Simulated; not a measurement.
Consider the following.

HgTe:
```yaml
crystal:
  lattice:
    - [4.74021, 0.00000, 0.00000]
    - [-2.37010, 4.10514, 0.00000]
    - [0.00000, 0.00000, 10.40288]
  atoms:
    - { symbol: Hg, position: [0.68470, 0.68470, 0.00000] }
    - { symbol: Hg, position: [0.31530, 0.00000, 0.66667] }
    - { symbol: Hg, position: [0.00000, 0.31530, 0.33333] }
    - { symbol: Te, position: [0.51165, 0.51165, 0.50000] }
    - { symbol: Te, position: [0.48835, 0.00000, 0.16667] }
    - { symbol: Te, position: [0.00000, 0.48835, 0.83333] }
```

This is the PBE-relaxed structure. Cartesian axes are those of the cell as given.

Q: All from the unnamed program at the PBE level (PAW), unless another level is named. Estimate the Poisson's ratio.

A: 0.19.

Q: And the highest zone-centre frequency (without LO–TO term)?

A: 5.02 THz.

Q: Next, the elastic constants (relaxed ions, GPa)?

A: C11 = 18.1, C12 = 1.0, C13 = 6.5, C14 = 7.0, C33 = 30.2, C44 = 11.5.

Space group P3_221. The workflow started from a Materials Project entry (that database holds measured and hypothetical structures alike); the Crystallography Open Database copy checked does not list it. It is not the phase usual at ambient conditions (space group No. 216). The PBE relaxation kept the symmetry of its start; of distortions, only those at the zone centre were tested. Scalar-relativistic: spin–orbit coupling is off unless named, which matters more the heavier the elements.

Potentials: the later of the program's two PAW sets.
